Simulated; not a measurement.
Task: Monolayer Ag (flat honeycomb-type, P6/mmm in the vacuum cell, 2 atoms) is relaxed with DFT-PBE with PAW potentials. What in-plane lattice constant results?

Result: a = 4.625 Å.

Electronic character: metallic. Work function: 4.73 eV. Gap with spin–orbit coupling: none. Highest zone-centre frequency: 161 cm⁻¹. Dynamical stability at Γ: unstable, down to 34i cm⁻¹.

The layer was typed in or built on a layer type; whether it exists free-standing was not checked. It is flat by the symmetry kept. Symmetry was held in the PBE relaxation. The run is not spin-polarised. As this level gives no gap, phonon frequencies hold no LO–TO term and depend on the k-mesh and smearing (Fermi–Dirac, 0.1 eV here). Spin–orbit coupling is left out wherever it is not named.

Potentials: the later of the program's two PAW sets.
